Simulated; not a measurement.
CoAuO$_{2}$: computed property card

CoAuO$_{2}$:
Space group P6₃/mmc (No. 194); a = 2.8830 Å, b = 2.8830 Å, c = 12.1679 Å, α = 90.00°, β = 90.00°, γ = 120.00°

| atom | site | symmetry | x | y | z |
|---|---|---|---|---|---|
| Co | 2a | -3m. | 0.0000 | 0.0000 | 0.0000 |
| Au | 2c | -6m2 | 0.3333 | 0.6667 | 0.2500 |
| O | 4f | 3m. | 0.3333 | 0.6667 | 0.0778 |

Space group P6_3/mmc (No. 194); conventional cell a = 2.883 Å, b = 2.883 Å, c = 12.168 Å, α = 90.00°, β = 90.00°, γ = 120.00°.

Method: DFT-r²SCAN with PAW potentials. Geometry: relaxed at this level of theory. Other levels are named where they apply.

**Cell and energy**

- Volume per atom: 10.95 Å³
- Density: 10.92 g/cm³
- Formation energy from the elements (no fitted shifts): -0.91 eV/atom

**Electronic structure**

- Band gap = 0.61 eV (indirect)
- Valence-band maximum = at M
- Conduction-band minimum = on the Γ–M line, 69 % of the way from Γ (6 equivalent valleys)
- Smallest direct gap on the standard path = 1.46 eV

The first step of the workflow began from a Materials Project structure, measured or hypothetical; the Crystallography Open Database copy checked does not list it. Its standing as an ambient phase is unchecked. The r²SCAN relaxation kept the symmetry of its start; its stability against distortions is not shown here. The run is not spin-polarised. No Hubbard U is applied. The references are the lowest solids computed at this level, not always the standard phases (solids in place of the gases). Spin–orbit coupling is left out wherever it is not named.

Potentials: the later of the program's two PAW sets.
